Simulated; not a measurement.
Task: La₃In (Cu3Au type, Pm-3m) is relaxed with r²SCAN (plane waves, PAW). What lattice parameters of the conventional cell result?

Result: a = 5.075 Å.

The workflow started from a Materials Project entry (that database holds measured and hypothetical structures alike); the Crystallography Open Database files this formula in space group No. 221, but the cells were not matched. Whether it is the stable phase at ambient conditions was not checked. Symmetry was held in the r²SCAN relaxation; whether a distortion lowers the energy is not shown. Scalar-relativistic: spin–orbit coupling is off unless named, which matters more the heavier the elements.

Potentials: the earlier of the program's two PAW sets.
